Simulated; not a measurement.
# Profile along the Cu–Cu line in Cu3Au (Cu3Au type)

Cu₃Au (Cu3Au type)

```
Cu3Au
1.0
    3.73477     0.00000     0.00000
    0.00000     3.73477     0.00000
    0.00000     0.00000     3.73477
Cu Au
3 1
Direct
  0.00000   0.50000   0.50000
  0.50000   0.50000   0.00000
  0.50000   0.00000   0.50000
  0.00000   0.00000   0.00000
```

Fields along a shortest Cu–Cu line of a {100} plane (2.64 Å), from Cu to Cu, interpolated on the slice's grid (step about 0.2 Å). Computed with r2SCAN (plane waves to 500 eV, PAW, scalar-relativistic). k mesh 13×13×13. Inside the PAW spheres the values are not all-electron values, and peaks at nuclei hang on which shells count as valence. Cu3Au is run without spin polarisation. Cu3Au was relaxed with its symmetry unable to fall. Spin-orbit coupling is left out, though Au is heavy.

```
distance from Cu (Å)  valence electron density (e/Å³)  electron localisation function
--------------------  -------------------------------  ------------------------------
0.00                                            70.50                               x
0.13                                            59.22                               x
0.26                                            35.96                               x
0.40                                            16.75                               x
0.53                                             6.73                            0.32
0.66                                             2.65                            0.23
0.79                                             1.08                            0.19
0.92                                             0.50                            0.16
1.06                                             0.31                            0.16
1.19                                             0.25                            0.18
1.32                                             0.23                            0.20
1.45                                             0.25                            0.18
1.58                                             0.31                            0.16
1.72                                             0.50                            0.16
1.85                                             1.08                            0.19
1.98                                             2.65                            0.23
2.11                                             6.73                            0.32
2.24                                            16.75                               x
2.38                                            35.96                               x
2.51                                            59.22                               x
2.64                                            70.50                               x
```

x: too close to a nucleus for the ELF to mean much.

Density on the Cu–Cu line (2.64 Å) at its midpoint: 0.23 e/Å³. ELF at that point: 0.20.
